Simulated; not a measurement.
Starting cell, ZrN (rock salt):

```
CELL_PARAMETERS angstrom
      0.00000     4.59522     4.59522
      2.29761     2.29761     4.59522
      2.29761     2.29761     0.00000
ATOMIC_POSITIONS crystal
  N  0.00000 0.00000 0.00000
  N  0.50000 0.00000 0.00000
  Zr 0.00000 0.50000 0.50000
  Zr 0.50000 0.50000 0.50000
```

The atoms are displaced by Q × the pattern below (from a DFPT mode at X = (0.5, 0.5, 0.0), largest move 1; Q in Å), at fixed cell. (q is in reciprocal vectors of the primitive cell; the cell shown is doubled to hold the pattern.)

```csv
atom,x,y,z
N1,0.000,0.000,0.383
N2,0.000,0.000,-0.383
Zr3,0.000,0.000,1.000
Zr4,0.000,0.000,-1.000
```

Computed with PBE (plane waves to 420 eV, PAW, scalar-relativistic). k mesh 17×17×17 (Γ-centred), Fermi-Dirac smearing 0.05 eV. With partly filled bands, energies and forces of such displacements shift with the k mesh and the smearing. The PAW data are the program's earlier set. ZrN is run without spin polarisation. ZrN was relaxed with its symmetry unable to fall.

At one point of the scan the forces (eV/Å) are:

| atom | Fx | Fy | Fz |
|---|---|---|---|
| N1 | 0.000 | 0.000 | -0.029 |
| N2 | 0.000 | 0.000 | 0.029 |
| Zr3 | 0.000 | 0.000 | -4.731 |
| Zr4 | 0.000 | 0.000 | 4.731 |

Task: Which point is it?
A. Q = 0.233 Å
B. Q = 0.140 Å
C. Q = 0.093 Å
D. Q = 0.047 Å

Result: A, Q = 0.233 Å

(A displaced cell: forces are minus the slopes of the energy, force constants its curvatures, and phonons follow from these.)
